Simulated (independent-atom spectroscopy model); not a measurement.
X-ray reflectivity of Ir / Si

Model calculation of the specular X-ray reflectivity by Parratt recursion with Névot-Croce roughness and Henke factors; no beam divergence or background; θ is the grazing angle of incidence, not 2θ. Photon energy 6930.3 eV; layers from the top.

```
layer  density (g/cm³)  thickness (nm)  roughness of its top (nm)
   Ir            20.03            2.24                       0.58
   Si             2.33       substrate                       0.62
```

(θ (°), log₁₀ R): (0.100, -0.02), (0.150, -0.04), (0.200, -0.05), (0.250, -0.08), (0.300, -0.24), (0.350, -0.34), (0.400, -0.43), (0.450, -0.53), (0.500, -0.61), (0.550, -0.70), (0.600, -0.79), (0.650, -0.87), (0.700, -0.96), (0.750, -1.05), (0.800, -1.14), (0.850, -1.22), (0.900, -1.31), (0.950, -1.40), (1.000, -1.49), (1.050, -1.59), (1.100, -1.68), (1.150, -1.78), (1.200, -1.88), (1.250, -1.98), (1.300, -2.08), (1.350, -2.19), (1.400, -2.29), (1.450, -2.41), (1.500, -2.52), (1.550, -2.64), (1.600, -2.76), (1.650, -2.89), (1.700, -3.02), (1.750, -3.16), (1.800, -3.30), (1.850, -3.46), (1.900, -3.61), (1.950, -3.78), (2.000, -3.96), (2.050, -4.15)

The reflectivity stays below one half from 0.35° on. Away from its ends the grid shows no minima deeper than 0.02 in log₁₀ R, and log₁₀ R is -4.2 at 2.05°.
